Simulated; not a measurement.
## From formation energies to a reaction energy: Ta3AlN4

Method: DFT PBE, scalar-relativistic, plane waves, PAW. Settings: cutoff 420 eV, Γ-centred meshes spaced at most about 0.3 Å⁻¹, and about 0.25 Å⁻¹ or finer for metals (2π included), Gaussian smearing. No spin polarisation.

Formation energies are uncorrected and refer to the elements' standard structures at the same level (N₂ as a molecule).

These are static total energies at zero pressure. These runs have no spin–orbit coupling, which can matter for Ta.

A trial structure of Ta3AlN4 (reached from: Ta and Al ordered on rock salt sites; relaxed: space group P4/mmm (No. 123), a = 3.081 Å, c = 8.745 Å) has a formation energy of -0.845 eV/atom. At its composition the lowest mixture among the elements and 11 reference phases computed alike (others may be missing) consists of these:

```json
{"phase": "AlN (P6_3mc)", "source": "COD", "ΔE_f (eV/atom)": "-1.368"}
{"phase": "TaN (P-62m)", "source": "Materials Project", "ΔE_f (eV/atom)": "-1.164"}
```

Question: Write the balanced decomposition and find its energy per atom, per formula unit and per mole of formula units.

Answer: Balancing Ta, Al and N gives Ta3AlN4 → AlN + 3 TaN. The left side holds 8 atoms, and the products take 2/8 (AlN) and 6/8 (TaN) of them. The mixture therefore lies at 2/8 × (-1.368) + 6/8 × (-1.164) = -1.215 eV/atom. The reaction energy is -1.215 − (-0.845) = -0.370 eV/atom. Times 8 atoms that is -2.960 eV per Ta3AlN4, and times 96.485 it is -286 kJ per mole of Ta3AlN4. Decomposition is downhill, so the trial structure is unstable against this mixture.
